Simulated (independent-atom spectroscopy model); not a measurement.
## Ion backscattering of Li₂MnO₃

Material: Li₂MnO₃, density 3.924 g/cm³ (from a cell in the Crystallography Open Database). Simulated ion backscattering from a thin film (Rutherford cross sections with L'Ecuyer screening, mean atomic weights, no energy loss or resonances); ideal resolution, and atoms about as light as the ion give no peak.

Input settings:

```yaml
task: "rbs"
elements: ["Li", "Mn", "O"]
counts: [2, 1, 3]
density: 3.924   # g/cm^3
ion: "He"
ion_energy: 2.3   # MeV
scattering_angle: 170   # deg
```

Conditions: 2.3 MeV ⁴He ions, scattering angle 170°.

| energy (keV) | assignment | relative intensity | kinematic factor | cross section (b/sr) |
| --- | --- | --- | --- | --- |
| 169 | Li | 1.3 | 0.0733 | 0.00403 |
| 834 | O | 27.4 | 0.3625 | 0.0560 |
| 1721 | Mn | 100.0 | 0.7485 | 0.613 |
